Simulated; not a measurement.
Bilayer Pd (two close-packed atomic planes, P-3m1 in the vacuum cell, 2 atoms) under equal strain ε along x and y, atoms relaxed, DFT-PBE with PAW potentials. Strained cells keep size and symmetry, so distortions that need a larger cell or lower symmetry are not allowed; words on stability below refer to the unstrained layer.

| ε (%) | tension xx (N/m) |
|---|---|
| -4 | -11.63 |
| -2 | -4.95 |
| 0 | 0.00 |
| 2 | ? |
| 4 | 6.01 |

Question: Fit the shown tensions and predict the withheld one.

Answer: A parabola gives σ = 0.07 + 219.9ε + (-1793)ε² N/m, whose slope estimates C11 + C12. At ε = 0.02 that is 3.75 N/m. The run itself gave 3.57 N/m.

The layer was typed in or built on a layer type; whether it exists free-standing was not checked. The PBE relaxation kept the symmetry of its start; its stability against distortions is not shown here. The workflow began spin-polarised and lost its moments.

Potentials: the later of the program's two PAW sets.
